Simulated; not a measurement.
Zr$_{2}$Cu:
```
Zr2Cu
1.0
   -1.60898     1.60898     5.59665
    1.60898    -1.60898     5.59665
    1.60898     1.60898    -5.59665
Zr Cu
2 1
Direct
  0.34629   0.34629   0.00000
  0.65371   0.65371   0.00000
  0.00000   0.00000   0.00000
```

Relaxed with r²SCAN.

Q: Which orbitals make up the states near the Fermi level in r²SCAN in a plane-wave PAW code?

A: Within 0.5 eV of the Fermi level: Zr 4d 73 %, Zr 5s 6 %, outside the projected shells 13 %. Projections are on Löwdin-orthogonalised atomic valence shells; empty p or d shells of many metals are not among them.

Q: Tabulate the density of states.

A: States/eV per cell of 3 atoms, in 0.25 eV bins, energy from the Fermi level.

```csv
E (eV),total,Zr 4d,Cu 3d,Zr 5s
-7.30,0.00,0.00,0.00,0.00
-7.05,0.07,0.00,0.00,0.04
-6.80,0.16,0.00,0.00,0.09
-6.55,0.23,0.00,0.00,0.12
-6.30,0.31,0.01,0.00,0.15
-6.05,0.42,0.02,0.00,0.19
-5.80,0.45,0.03,0.01,0.20
-5.55,0.49,0.05,0.01,0.20
-5.30,0.56,0.08,0.02,0.20
-5.05,0.67,0.13,0.06,0.19
-4.80,1.03,0.27,0.19,0.18
-4.55,1.19,0.34,0.28,0.19
-4.30,1.50,0.49,0.46,0.24
-4.05,4.37,0.92,2.75,0.42
-3.80,8.28,1.09,6.53,0.46
-3.55,13.45,1.17,11.81,0.29
-3.30,11.07,0.67,10.13,0.14
-3.05,2.51,0.37,1.80,0.24
-2.80,1.48,0.35,0.78,0.25
-2.55,1.68,0.68,0.61,0.25
-2.30,2.29,1.06,0.70,0.34
-2.05,2.91,1.56,0.61,0.53
-1.80,1.46,0.98,0.21,0.17
-1.55,2.25,1.67,0.29,0.16
-1.30,4.06,2.94,0.46,0.34
-1.05,3.19,2.57,0.23,0.13
-0.80,5.01,4.02,0.42,0.20
-0.55,2.66,2.07,0.16,0.12
-0.30,1.31,0.94,0.06,0.09
-0.05,1.37,0.94,0.07,0.11
0.20,2.43,1.70,0.11,0.17
0.45,4.08,3.13,0.17,0.23
0.70,2.30,1.72,0.07,0.15
0.95,2.40,2.01,0.05,0.08
1.20,3.06,2.76,0.06,0.06
1.45,3.75,3.44,0.07,0.06
1.70,5.32,4.90,0.14,0.06
1.95,3.58,3.16,0.11,0.07
2.20,2.09,1.79,0.07,0.08
2.45,1.68,1.42,0.05,0.09
2.70,1.31,1.09,0.04,0.08
2.95,1.39,1.14,0.03,0.11
3.20,1.94,1.65,0.03,0.12
3.45,2.09,1.78,0.03,0.10
3.70,2.25,1.90,0.03,0.10
3.95,2.41,2.05,0.03,0.10
4.20,2.98,2.57,0.03,0.14
4.45,2.73,2.35,0.03,0.15
```

Space group I4/mmm (MoSi2 or CaC2 type). The workflow started from a Materials Project entry (that database holds measured and hypothetical structures alike); the Crystallography Open Database files this formula in space group No. 139, but the cells were not matched. Its standing as an ambient phase is unchecked. Symmetry was held in the r²SCAN relaxation; whether a distortion lowers the energy is not shown. The run is not spin-polarised. Scalar-relativistic: spin–orbit coupling is off unless named, which matters more the heavier the elements.

Potentials: the later of the program's two PAW sets.
